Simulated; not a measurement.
An unnamed-code run. Input:

Unnamed-code input:
```yaml
crystal:
  lattice:
    - [4.3325063634, 0.0, 0.0]
    - [-2.1662531817, 3.7520605728, 0.0]
    - [0.0, 0.0, 7.2932951581]
  atoms:
    - { symbol: Y, position: [0.6666666667, 0.3333333333, 0.7682442764] }
    - { symbol: Y, position: [0.6666666667, 0.3333333333, 0.237728746] }
    - { symbol: Ga, position: [0.3333333333, 0.6666666667, 0.0200848968] }
    - { symbol: Ga, position: [0.3333333333, 0.6666666667, 0.4577431084] }
    - { symbol: Ga, position: [0.0, 0.0, 0.5471754451] }
    - { symbol: Cu, position: [0.0, 0.0, 0.9690135273] }
kpoints:
  mp_grid: { grid: [11, 11, 6] }
  band_path:
    path:
      - [[0.0, 0.0, 0.0], [0.5, 0.0, 0.0], [0.3333333333, 0.3333333333, 0.0], [0.0, 0.0, 0.0], [0.0, 0.0, 0.5], [0.5, 0.0, 0.5], [0.3333333333, 0.3333333333, 0.5], [0.0, 0.0, 0.5]]  # Γ-M-K-Γ-A-L-H-A
      - [[0.5, 0.0, 0.5], [0.5, 0.0, 0.0]]  # L-M
      - [[0.3333333333, 0.3333333333, 0.5], [0.3333333333, 0.3333333333, 0.0]]  # H-K
    npoints: 12
hamiltonian:
  xc: r2scan
  pseudopotentials: { paw: { folder: ./paw }, kind: paw }
scf:
  n_extra_bands: 12
  convergence: { dr2_threshold: 0.0000000001 }
  occupations: { method: gaussian, width: 0.1 }
checkpoint: { write: metal.run }
output:
  forces: true
  stress: true
  eigenvalues: true
  cutoff_correction: 700 eV
  dos:
    e_range: [-15.0, 12.0]
    de: 0.05
    nscf_kmesh: { grid: [17, 17, 9] }
    projected: { site_lists: { cell: [Cu, Ga, Y] } }
```

Output (shortened):

```
Pseudopotentials: kind: paw
Pseudopotential: Y, paw, valence charge 11
Pseudopotential: Ga, paw, valence charge 13
Pseudopotential: Cu, paw, valence charge 19
Functional definition: r2SCAN
Crystal: 6 atoms, lattice volume = 118.559 Å³
Basis set: ecut = 500 eV, 2997 PW (Γ), exchange–correlation on 128×128×216 points (64 copies of the dense FFT grid, shifted against one another)
Bands: 52, of which v1, the nominal top of the filled ones, is band 40 counted from 1 (39 counted from 0)
Symmetry: 6 space group operations
Space group: P3m1 (ITA 156), of the structure as read, at distance tolerance 4.9e-5 Å
k-points: 84 of 726 (time reversal used)
PAW frozen core: Y, regenerated for the run's functional
PAW frozen core: Ga, regenerated for the run's functional
PAW frozen core: Cu, regenerated for the run's functional
Initial density: superposition of atomic densities (chi_scale 0.1, normalization cell, long waves kept (reshape's long-wave potential 0.02 eV rms))
Initial wavefunctions: pseudopotential atomic-orbital guess
Eigensolver: davidson
Functional: x = r2scan, c = r2scan; τ floored in thin density (d = 2e-4 eV/Å³)
SCF iter   1: F=—  HF=-25733.628792 eV  |F-HF|=—  |Δ(HF+E_count)|=         —  Δρ=4.75e-1  dr2=2.33e2  dr2_τ=8.36e-1  ethr=3.10e-3  ⟨swp⟩=6.1  Hψ=15076  notcnv=0
all-band conjugate gradients solve this SCF's bands
preconditioner: auto → Kerker (q_TF=auto, 2.555 Å⁻¹)
SCF iter   2: F=—  HF=-25764.225909 eV  |F-HF|=—  |Δ(HF+E_count)|=    3.06e1  Δρ=3.47e-1  dr2=7.78e1  dr2_τ=1.58e0  ethr=3.10e-3  ⟨swp⟩=4.1  Hψ=15921  notcnv=0  defer=380
SCF iter   3: F=—  HF=-25728.472308 eV  |F-HF|=—  |Δ(HF+E_count)|=    3.58e1  Δρ=1.64e-1  dr2=1.95e1  dr2_τ=1.16e-1  ethr=3.10e-3  ⟨swp⟩=4.0  Hψ=14408  notcnv=0  defer=422
SCF iter   4: F=—  HF=-25725.834346 eV  |F-HF|=—  |Δ(HF+E_count)|=    2.64e0  Δρ=7.51e-2  dr2=4.85e0  dr2_τ=1.91e-2  ethr=3.10e-3  ⟨swp⟩=3.1  Hψ=9760  notcnv=0  defer=413
SCF iter   5: F=—  HF=-25726.071754 eV  |F-HF|=—  |Δ(HF+E_count)|=   2.37e-1  Δρ=5.30e-2  dr2=2.53e0  dr2_τ=1.49e-3  ethr=3.10e-3  ⟨swp⟩=2.0  Hψ=6431  notcnv=0  defer=423
SCF iter   6: F=—  HF=-25725.665077 eV  |F-HF|=—  |Δ(HF+E_count)|=   4.07e-1  Δρ=4.08e-3  dr2=6.72e-2  dr2_τ=3.34e-3  ethr=3.10e-3  ⟨swp⟩=2.0  Hψ=6355  notcnv=0  defer=421
SCF iter   7: F=—  HF=-25725.671234 eV  |F-HF|=—  |Δ(HF+E_count)|=   6.16e-3  Δρ=2.90e-3  dr2=3.87e-2  dr2_τ=1.48e-4  ethr=8.39e-5  ⟨swp⟩=2.0  Hψ=5696  notcnv=0  defer=421
SCF iter   8: F=—  HF=-25725.669060 eV  |F-HF|=—  |Δ(HF+E_count)|=   2.17e-3  Δρ=3.23e-3  dr2=7.53e-3  dr2_τ=1.52e-4  ethr=4.84e-5  ⟨swp⟩=2.0  Hψ=6382  notcnv=0  defer=421
SCF iter  19: F=-25725.667323 eV  HF=-25725.667323 eV  |F-HF|=1.82e-11  |Δ(HF+E_count)|=  4.00e-11  Δρ=1.71e-7  dr2=3.65e-11  dr2_τ=4.42e-13  ethr=1.00e-12  ⟨swp⟩=4.0  Hψ=14650  notcnv=0
SCF 1 converged in 19 iterations: F = -25725.667323 eV  dr2 = 3.65e-11
NSCF: frozen V_eff on 111 k-points
NSCF: frozen V_eff on 261 k-points
SCF converged after 19 iterations
Free energy (F): -25725.667323 eV
Harris-Foulkes:  -25725.667323 eV  (|F-HF|=1.82e-11)
Internal energy: -25725.662108 eV  (E = F + TS)
E sigma→0 (E₀):  -25725.664716 eV
Entropy (-TS):   -0.005215 eV (-0.869 meV/atom)
Estimated correction to a cutoff of 700 eV: -0.006721 eV
Fermi energy:    11.655284 eV
--- Per-component energies (eV) ---
  E_band       = -744.052294
  E_kinetic    = 1229.643938
  E_local      = -10996.075145  (includes V_loc(G=0)·N_el)
  E_nonlocal   = 667.413464
  E_hartree    = 5572.279700
  E_xc         = -586.267863
  E_vxc        = -730.161148  (∫ρ·V_xc dr)
  E_paw        = -13503.535991  (= ΣΔE_a)
  E_vpaw       = -2100.358879  (= ΣTr[D̂ρ^β])
  E_aug_tail   = 0.000527  (compensation charges beyond the density's cutoff)
  E_vtau       = 40.925886  (kinetic-family band-sum trace: ∫τ·v_τ [+ j·A + Jᵃ·Aᵃ] dr)
  E_ewald      = -8106.552531
  E_core_change = -2.568208  (= ΣΔE_core)
  E_smearing   = -0.005215  (= −TS)
  E_closure    = 0.000000  (closes the sum)
  Σ components = -25725.667323   (vs F -25725.667323, Δ=0.00e0)
  [band-id]    e_kinetic+e_local+e_nonlocal+2·e_hartree+e_vxc+e_vpaw+e_augmentation_tail+e_vtau = -744.051957   (vs E_band -744.052294, Δ=3.37e-4)
--- Forces (eV/Å), atoms counted from 1 ---
  atom   1  Y      0.00000000     0.00000000     0.00062200
  atom   2  Y      0.00000000     0.00000000    -0.00107664
  atom   3  Ga     0.00000000     0.00000000    -0.00263068
  atom   4  Ga     0.00000000     0.00000000     0.00316548
  atom   5  Ga     0.00000000     0.00000000    -0.00427512
  atom   6  Cu     0.00000000     0.00000000     0.00419856
  max |Σ_I F_I| component: 3.60e-6 eV/Å
--- Stress (GPa, compression-positive) ---
       -0.010912       0.000000       0.000000
        0.000000      -0.010912       0.000000
        0.000000       0.000000      -0.003217
  P = ⅓ Tr σ = -0.0083 GPa (-0.083 kbar)
  The stress holds the Pulay correction. Without it, at fixed plane waves, as pw.x and ABINIT print it: P = -0.0683 GPa
  The stress includes an estimate of the error left by incomplete SCF convergence (largest component  0.0000 GPa …
--- Band table (eV; the first three rows and the last of 84) ---
  k-point 0: bands = ["-105.1066", "-60.9373", "-60.9373", "-60.8700", "-32.5824", "-32.4900", "-12.1241", "-11.9280", "-11.9280", "-11.8333", "-11.8333", "-11.7713", "-3.8157", "-3.8157", "-3.7695", "-3.7695", "-3.7229", "-3.5532", "-3.5262", "-3.5262", "-3.4860", "-3.4860", "-3.1558", "-3.1341", "-3.1341", "-3.0763", "-3.0763", "1.5933", "4.1172", "6.7005", "7.9501", "7.9501", "8.4348", "8.4358", "8.4358", "10.3267", "10.3267", "11.6017", "12.2203", "12.2203", "12.5307", "13.2302", "13.2302", "13.3619", "13.3619", "13.9573", "15.3898", "15.4133", "15.4133", "15.9925", "15.9925", "16.0388"]
  k-point 1: bands = ["-105.1066", "-60.9373", "-60.9373", "-60.8700", "-32.5822", "-32.4903", "-12.1072", "-11.9272", "-11.9272", "-11.8342", "-11.8342", "-11.7895", "-3.8158", "-3.8158", "-3.7695", "-3.7695", "-3.7226", "-3.5532", "-3.5261", "-3.5261", "-3.4861", "-3.4861", "-3.1561", "-3.1341", "-3.1341", "-3.0763", "-3.0763", "1.6553", "3.8894", "7.0202", "7.9540", "7.9540", "8.4283", "8.4283", "8.4874", "10.4099", "10.4099", "11.3457", "12.2450", "12.2450", "12.5800", "12.5800", "12.5860", "13.7131", "14.0098", "14.0098", "14.9086", "14.9086", "15.3155", "16.3580", "16.7880", "16.7880"]
  k-point 2: bands = ["-105.1066", "-60.9373", "-60.9373", "-60.8700", "-32.5816", "-32.4908", "-12.0657", "-11.9256", "-11.9256", "-11.8358", "-11.8358", "-11.8338", "-3.8158", "-3.8158", "-3.7694", "-3.7694", "-3.7219", "-3.5531", "-3.5259", "-3.5259", "-3.4863", "-3.4863", "-3.1567", "-3.1343", "-3.1343", "-3.0763", "-3.0763", "1.8047", "3.4832", "7.5931", "7.9618", "7.9618", "8.4138", "8.4138", "8.7611", "10.5727", "10.6354", "10.6354", "11.8138", "11.8138", "12.5964", "12.5964", "12.7232", "13.6362", "13.7656", "13.7656", "15.0330", "15.3509", "15.3509", "15.6309", "17.6185", "17.6185"]
  k-point 83: bands = ["-105.1066", "-60.9374", "-60.9374", "-60.8700", "-32.5767", "-32.4865", "-12.0180", "-11.9948", "-11.9751", "-11.9060", "-11.8881", "-11.8455", "-3.9192", "-3.8059", "-3.7924", "-3.7083", "-3.6789", "-3.6008", "-3.5492", "-3.4957", "-3.4768", "-3.3865", "-3.1458", "-3.1350", "-3.1324", "-3.0760", "-3.0700", "4.3569", "4.8169", "5.1585", "7.3547", "7.9444", "8.3384", "8.3816", "8.4005", "8.5582", "8.7153", "9.5053", "10.3233", "10.7874", "11.9367", "12.5986", "14.1293", "14.4978", "15.0968", "15.4149", "15.9881", "16.1238", "16.3959", "16.5097", "16.9276", "17.7909"]
  band table: 52 of 52 bands, residual norms ≤ 1.0e-3 eV
```

Cost: about 10 core-minutes (a rough figure) on shared cores.

The first step of the workflow began from a Materials Project structure, measured or hypothetical; the Crystallography Open Database copy checked does not list it. With Ga and Cu taken as one species the cell has the higher symmetry P-3m1, so it may be an ordered model of a mixed-site phase. Its standing as an ambient phase is unchecked. The r²SCAN relaxation kept the symmetry of its start; whether a distortion lowers the energy is not shown. No spin polarisation was allowed. Axis ratios of metals converge slowly with the k-mesh, so a and c are less sure than the volume. Spin–orbit coupling is left out wherever it is not named.

Potentials: the earlier of the program's two PAW sets. The files were generated under PBE; for other functionals the program regenerates the frozen cores, and for LDA and PBEsol the local potential too.

The unnamed code is a plane-wave DFT program.
